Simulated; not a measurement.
C (diamond, Fd-3m) at seven volumes, DFT-PBEsol with PAW potentials, scaled uniformly. One row is withheld.

| V (Å³/atom) | P (GPa) | gap on the k-mesh (eV) |
|---|---|---|
| 5.105 | 50.38 | 4.26 |
| 5.274 | 31.18 | 4.18 |
| 5.442 | ? | ? |
| 5.610 | 0.01 | 4.04 |
| 5.779 | -12.59 | 3.98 |
| 5.947 | -23.53 | 3.92 |
| 6.115 | -33.05 | 3.86 |

### Question
Fit the shown pressures and predict the withheld one.

### Answer
P = (3/2)B₀(x^(7/2) − x^(5/2))[1 + (3/4)(B′ − 4)(x − 1)] with x = (V₀/V)^(2/3). Least squares on the six rows gives V₀ = 5.611 Å³/atom, B₀ = 449 GPa, B′ = 3.65. At V = 5.442, x = 1.0206 and P = 14.52 GPa. The run itself gave 14.49 GPa.

### Question
Do the same for the gap.

### Answer
A parabola in y = ln(V/V₀) gives E_g = 4.04 + (-2.2)y + (1)y² eV; at y = -0.0306 that is 4.11 eV. The run gave 4.11 eV.

The PBEsol relaxation kept the symmetry of its start.

Potentials: the later of the program's two PAW sets.
